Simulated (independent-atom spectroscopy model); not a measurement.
# Neutron scattering length density of Zn₁₃Rh

Material: Zn₁₃Rh, density 7.903 g/cm³ (from a DFT-relaxed cell). Computed from tabulated neutron scattering lengths and cross sections; absorption goes as the wavelength, and magnetic scattering is left out. The compound holds a resonant absorber, so the scattering length and the 1/v rule are uncertain.

Wavelength 1.798 Å.

```
Scattering length density                                : 3.98 × 10⁻⁶ Å⁻²
Critical q                                               : 0.0141 Å⁻¹
Absorption coefficient                                   : 0.795 cm⁻¹
Incoherent coefficient                                   : 0.00650 cm⁻¹
N × coherent cross section (no crystal structure)        : 0.285 cm⁻¹
1/e length, absorption and incoherent                    : 12.5 mm
X-ray scattering length density at Cu Kα (rₑNΣf₁, Henke) : 58.4 × 10⁻⁶ Å⁻²
```
